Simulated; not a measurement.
Ta:
```cif
data_Ta2
_chemical_formula_sum 'Ta2'
_space_group_name_H-M_alt 'P 1'
_space_group_IT_number 1
_cell_length_a 4.24332
_cell_length_b 4.24332
_cell_length_c 4.24332
_cell_angle_alpha 60.000
_cell_angle_beta 60.000
_cell_angle_gamma 60.000
loop_
_space_group_symop_operation_xyz
  'x, y, z'
loop_
_atom_site_label
_atom_site_type_symbol
_atom_site_fract_x
_atom_site_fract_y
_atom_site_fract_z
_atom_site_occupancy
Ta1 Ta 0.00000 0.00000 0.00000 1
Ta2 Ta 0.25000 0.25000 0.25000 1
```

Relaxed with PBEsol.

### Question
Decompose the optical modes at the zone centre into irreducible representations, and say which are infrared and Raman allowed.

### Answer
Point group m-3m: Γ_opt = T2g. Infrared: none. Raman: T2g.

### Question
Assign frequencies (DFPT, PBEsol (plane waves, PAW)).

### Answer
T2g 76 cm⁻¹.

Space group Fd-3m (diamond). The start of the workflow was typed in or built on a structure type; neither database checked (COD, Materials Project) lists it. It is not the phase usual at ambient conditions (space group No. 229). Symmetry was held in the PBEsol relaxation. At this level the phase is mechanically unstable. No spin polarisation was allowed. As this level gives no gap, phonon frequencies hold no LO–TO term and depend on the k-mesh and smearing (Fermi–Dirac, 0.1 eV here). Scalar-relativistic: spin–orbit coupling is off unless named, which matters more the heavier the elements.

Potentials: the earlier of the program's two PAW sets. The files were generated under PBE; for other functionals the program regenerates the frozen cores, and for LDA and PBEsol the local potential too.
